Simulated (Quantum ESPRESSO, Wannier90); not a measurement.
**WSe2 monolayer: Wannier90 run**

Materials Project entry mp-1821; symmetrised, unrelaxed at this level. Method: PBEsol plane waves in Quantum ESPRESSO 7.5 (PseudoDojo norm-conserving files, 69 Ry, no spin polarisation, no spin-orbit coupling), Bloch states on a 12×12×1 mesh through Γ, Wannier90 4.0.1. Density: 12×12×1 mesh, cold smearing 0.01 Ry. The layer is cut from the bulk entry, unrelaxed, and repeats every 17.3 Å along c. Spin-orbit coupling is left out although heavy elements are present.

Input w.win:

```
num_bands = 21
num_wann = 11
exclude_bands = 1-16
num_iter = 0
conv_tol = 1.0e-6
conv_window = 4
dis_num_iter = 1000
dis_conv_tol = 1.0e-6
dis_froz_max = 4.47
write_hr = true
write_u_matrices = true
begin projections
W: d
Se: p
end projections
begin unit_cell_cart
ang
    3.3199301218    0.0000000000    0.0000000000
   -1.6599650609    2.8751438242    0.0000000000
    0.0000000000    0.0000000000   17.3243999800
end unit_cell_cart
begin atoms_frac
W   -0.3333333333  0.3333333333  0.0000000000
Se   0.3333333333 -0.3333333333 -0.0959456023
Se   0.3333333333 -0.3333333333  0.0959456023
end atoms_frac
mp_grid = 12 12 1
begin kpoints
0.0000000000 0.0000000000 0.0000000000
0.0000000000 0.0833333333 0.0000000000
0.0000000000 0.1666666667 0.0000000000
... (141 more lines: the 12x12x1 mesh through Gamma)
end kpoints
```

On the energy scale of pw.x, whose zero is arbitrary, the valence-band maximum lies at 1.46 eV. Lines of w_hr.dat (R1 R2 R3 m n Re Im, eV) for R = 0 and one of the shortest lattice vectors, rounded to 0.01 eV, lines under 0.02 eV left out; orbitals in order: W1 dz2, W1 dxz, W1 dyz, W1 dx2-y2, W1 dxy, Se2 pz, Se2 px, Se2 py, Se3 pz, Se3 px, Se3 py.

```
    0    0    0    1    1     1.24     0.00
    0    0    0    6    1     0.07     0.00
    0    0    0    7    1    -0.13     0.00
    0    0    0    8    1     0.07     0.00
    0    0    0    9    1    -0.07     0.00
    0    0    0   10    1    -0.13     0.00
    0    0    0   11    1     0.07     0.00
    0    0    0    2    2     2.28     0.00
    0    0    0    7    2     0.02     0.00
    0    0    0    8    2    -0.05     0.00
    0    0    0   10    2    -0.02     0.00
    0    0    0   11    2     0.05     0.00
    0    0    0    3    3     2.28     0.00
    0    0    0    7    3    -0.05     0.00
    0    0    0    8    3    -0.03     0.00
    0    0    0   10    3     0.05     0.00
    0    0    0   11    3     0.03     0.00
    0    0    0    4    4     1.41     0.00
    0    0    0    6    4    -0.10     0.00
    0    0    0    7    4     0.10     0.00
    0    0    0    8    4    -0.04     0.00
    0    0    0    9    4     0.10     0.00
    0    0    0   10    4     0.10     0.00
    0    0    0   11    4    -0.04     0.00
    0    0    0    5    5     1.41     0.00
    0    0    0    6    5     0.18     0.00
    0    0    0    7    5    -0.16     0.00
    0    0    0    8    5     0.10     0.00
    0    0    0    9    5    -0.18     0.00
    0    0    0   10    5    -0.16     0.00
    0    0    0   11    5     0.10     0.00
    0    0    0    1    6     0.07     0.00
    0    0    0    4    6    -0.10     0.00
    0    0    0    5    6     0.18     0.00
    0    0    0    6    6    -0.49     0.00
    0    0    0    9    6     1.23     0.00
    0    0    0    1    7    -0.13     0.00
    0    0    0    2    7     0.02     0.00
    0    0    0    3    7    -0.05     0.00
    0    0    0    4    7     0.10     0.00
    0    0    0    5    7    -0.16     0.00
    0    0    0    7    7    -0.18     0.00
    0    0    0   10    7    -0.46     0.00
    0    0    0    1    8     0.07     0.00
    0    0    0    2    8    -0.05     0.00
    0    0    0    3    8    -0.03     0.00
    0    0    0    4    8    -0.04     0.00
    0    0    0    5    8     0.10     0.00
    0    0    0    8    8    -0.18     0.00
    0    0    0   11    8    -0.46     0.00
    0    0    0    1    9    -0.07     0.00
    0    0    0    4    9     0.10     0.00
    0    0    0    5    9    -0.18     0.00
    0    0    0    6    9     1.23     0.00
    0    0    0    9    9    -0.49     0.00
    0    0    0    1   10    -0.13     0.00
    0    0    0    2   10    -0.02     0.00
    0    0    0    3   10     0.05     0.00
    0    0    0    4   10     0.10     0.00
    0    0    0    5   10    -0.16     0.00
    0    0    0    7   10    -0.46     0.00
    0    0    0   10   10    -0.18     0.00
    0    0    0    1   11     0.07     0.00
    0    0    0    2   11     0.05     0.00
    0    0    0    3   11     0.03     0.00
    0    0    0    4   11    -0.04     0.00
    0    0    0    5   11     0.10     0.00
    0    0    0    8   11    -0.46     0.00
    0    0    0   11   11    -0.18     0.00
   -1   -1    0    1    1    -0.32     0.00
   -1   -1    0    4    1    -0.13     0.00
   -1   -1    0    5    1     0.40     0.00
   -1   -1    0    6    1    -0.04     0.00
   -1   -1    0    8    1     0.03     0.00
   -1   -1    0    9    1     0.04     0.00
   -1   -1    0   11    1     0.03     0.00
   -1   -1    0    3    2    -0.34     0.00
   -1   -1    0    6    2    -0.03     0.00
   -1   -1    0    8    2     0.03     0.00
   -1   -1    0    9    2    -0.03     0.00
   -1   -1    0   11    2    -0.03     0.00
   -1   -1    0    2    3     0.17     0.00
   -1   -1    0    3    3    -0.11     0.00
   -1   -1    0    6    3    -0.05     0.00
   -1   -1    0    7    3    -0.03     0.00
   -1   -1    0    9    3    -0.05     0.00
   -1   -1    0   10    3     0.03     0.00
   -1   -1    0    1    4    -0.28     0.00
   -1   -1    0    4    4     0.11     0.00
   -1   -1    0    5    4     0.60     0.00
   -1   -1    0    6    4     0.08     0.00
   -1   -1    0    7    4    -0.03     0.00
   -1   -1    0    8    4    -0.03     0.00
   -1   -1    0    9    4    -0.08     0.00
   -1   -1    0   10    4    -0.03     0.00
   -1   -1    0   11    4    -0.03     0.00
   -1   -1    0    1    5     0.32     0.00
   -1   -1    0    4    5     0.24     0.00
   -1   -1    0    5    5    -0.38     0.00
   -1   -1    0    7    5    -0.03     0.00
   -1   -1    0   10    5    -0.03     0.00
   -1   -1    0    1    6    -0.04     0.00
   -1   -1    0    2    6     0.03     0.00
   -1   -1    0    3    6     0.05     0.00
   -1   -1    0    4    6    -0.03     0.00
   -1   -1    0    5    6    -0.08     0.00
   -1   -1    0    6    6    -0.27     0.00
   -1   -1    0    7    6     0.12     0.00
   -1   -1    0    8    6     0.05     0.00
   -1   -1    0   10    6     0.03     0.00
   -1   -1    0   11    6     0.16     0.00
   -1   -1    0    1    7    -0.02     0.00
   -1   -1    0    3    7     0.04     0.00
   -1   -1    0    5    7    -0.02     0.00
   -1   -1    0    7    7     0.18     0.00
   -1   -1    0    8    7     0.37     0.00
   -1   -1    0    9    7     0.12     0.00
   -1   -1    0   10    7     0.11     0.00
   -1   -1    0   11    7    -0.02     0.00
   -1   -1    0    2    8    -0.02     0.00
   -1   -1    0    4    8    -0.04     0.00
   -1   -1    0    5    8    -0.03     0.00
   -1   -1    0    6    8    -0.12     0.00
   -1   -1    0    7    8     0.60     0.00
   -1   -1    0    8    8     0.74     0.00
   -1   -1    0    9    8     0.10     0.00
   -1   -1    0   10    8    -0.07     0.00
   -1   -1    0   11    8     0.05     0.00
   -1   -1    0    1    9     0.04     0.00
   -1   -1    0    2    9     0.03     0.00
   -1   -1    0    3    9     0.05     0.00
   -1   -1    0    4    9     0.03     0.00
   -1   -1    0    5    9     0.08     0.00
   -1   -1    0    7    9    -0.03     0.00
   -1   -1    0    8    9    -0.16     0.00
   -1   -1    0    9    9    -0.27     0.00
   -1   -1    0   10    9    -0.12     0.00
   -1   -1    0   11    9    -0.05     0.00
   -1   -1    0    1   10    -0.02     0.00
   -1   -1    0    3   10    -0.04     0.00
   -1   -1    0    5   10    -0.02     0.00
   -1   -1    0    6   10    -0.12     0.00
   -1   -1    0    7   10     0.11     0.00
   -1   -1    0    8   10    -0.02     0.00
   -1   -1    0   10   10     0.18     0.00
   -1   -1    0   11   10     0.37     0.00
   -1   -1    0    2   11     0.02     0.00
   -1   -1    0    4   11    -0.04     0.00
   -1   -1    0    5   11    -0.03     0.00
   -1   -1    0    6   11    -0.10     0.00
   -1   -1    0    7   11    -0.07     0.00
   -1   -1    0    8   11     0.05     0.00
   -1   -1    0    9   11     0.12     0.00
   -1   -1    0   10   11     0.60     0.00
   -1   -1    0   11   11     0.74     0.00
```
